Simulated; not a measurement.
HfTe$_{2}$ (CdI2 type, space group No. 164) under volume change, the unnamed program at the LDA level (PAW), shape and atoms relaxed at each volume.

```csv
V (Å³/atom),E − E(relaxed) (meV/atom),P (GPa)
25.158,31.8,4.58
25.988,13.0,2.73
26.817,3.0,1.17
27.646,0.0,0.00
28.476,2.5,-0.95
29.305,8.8,-1.49
30.135,17.3,-1.70
```

Question: What does a third-order Birch–Murnaghan fit give for V₀, B₀ and B′?

Answer: V₀ = 27.63 Å³/atom, B₀ = 32.3 GPa, B′ = 9.6.

Space group P-3m1 (CdI2 type). The first step of the workflow began from a Materials Project structure, measured or hypothetical; the Crystallography Open Database copy checked does not list it. Its standing as an ambient phase is unchecked. Symmetry was held in the LDA relaxation; of distortions, only those at the zone centre were tested. The run is not spin-polarised. A crystal of weakly bound layers computed without a dispersion correction: the cell and the soft elastic constants depend strongly on that. Scalar-relativistic: spin–orbit coupling is off unless named, which matters more the heavier the elements.

Potentials: the later of the program's two PAW sets.
